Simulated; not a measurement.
This input for fluorite-structured CmCl2 was spoiled on purpose:

```yaml
crystal:
  lattice:
    - [0.0, 3.2730243128, 3.2730243128]
    - [3.2730243128, 0.0, 3.2730243128]
    - [3.2730243128, 3.2730243128, 0.0]
  atoms:
    - { symbol: Cm, position: [0.0, 0.0, 0.0], spin: 7.0 }
    - { symbol: Cl, position: [0.25, 0.25, 0.25] }
    - { symbol: Cl, position: [0.75, 0.75, 0.75] }
basis:
  ecutwfc: 420
  ecutrho_ratio: 4
kpoints:
  mp_grid: { grid: [8, 8, 8] }
hamiltonian:
  xc: lda
  pseudopotentials: { kind: nc }
scf:
  occupations: { method: gaussian, width: 0.05 }
  max_iter: 75
output:
  forces: true
  stress: true
magnetization:
  spin_polarized: true
  spin_orbit: true
```

Launched as:
```sh
dft run input.yaml --threads 4 --pin off --max-ram 4096MiB --backend cpu --events-out ev --progress --plain --runs-dir out
```

Task: What is wrong with it?

Result: Spin-orbit coupling on scalar files. Against the sound input: magnetization: {"spin_polarized": true} → {"spin_polarized": true, "spin_orbit": true}; hamiltonian.pseudopotentials: {"kind": "nc"} (the cap on iterations is only a precaution).

What the program printed:

```
Error: 2 input errors — fix all and re-run
  1. inconsistent input (magnetization.spin_orbit, magnetization.noncollinear): true requires noncollinear: true — spin–orbit coupling acts on 2-spinor wavefunctions; set both flags
  2. inconsistent input (magnetization.spin_orbit, hamiltonian.pseudopotentials.kind): true requires a fully-relativistic hamiltonian.pseudopotentials.kind (nc_fr or paw_fr), or kind: all_electron without datasets and paw, which then solves Dirac's equation on LAPW. paw_fr resolves this project's PAW files (source: dft) by j as it reads them
```

The input was refused before any iteration. Run time: 0.04 s on 4 threads of Arm Neoverse N1, with other jobs on the host, peak memory 0.033 GiB. The run before the change (LDA, 420 eV, 8×8×8 mesh) gave:

| run | P (GPa) | gap on the mesh (eV) | cell moment (μB) | largest force component (eV/Å) |
| --- | --- | --- | --- | --- |
| sound | 0.0 | metal | 6.33 | 0.000 |

The cell came from substitution into a structure type; whether the compound takes it is for experiment to say.

Of that run: Semilocal functionals without a Hubbard U often give a metal, as here, for f-electron compounds that are insulators. No antiparallel order was tried.

A lower state of the open shells can't be excluded.
